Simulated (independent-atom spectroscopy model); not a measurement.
## Electron backscattering and penetration of Cs₂WBr₆

Material: Cs₂WBr₆, density 4.992 g/cm³ (from a cell in the Crystallography Open Database). Simulated by single-scattering Monte Carlo in a thick homogeneous target (6000 tracks per energy, so values carry statistical noise): Dirac partial-wave elastic cross sections of free atoms and continuous slowing down by the Joy-Luo formula, without straggling or secondary electrons. Tracks are followed down to 3 % of the beam energy or 100 eV, whichever is larger.

Beam tilt 70° from the normal.

```
beam (keV)  backscatter coefficient  mean exit energy / beam energy  depth holding 99 % of tracks (nm)  median deposition depth (nm)  radius holding 90 % of exits (nm)
        10                     0.63                            0.83                                560                           130                                310
        15                     0.64                            0.84                               1000                           260                                610
        20                     0.65                            0.84                               1700                           430                                920
```

Run: 0.91 s of CPU time on 1 thread of Intel(R) Xeon(R) Processor @ 2.60GHz (shared host), peak memory 0.87 GiB.
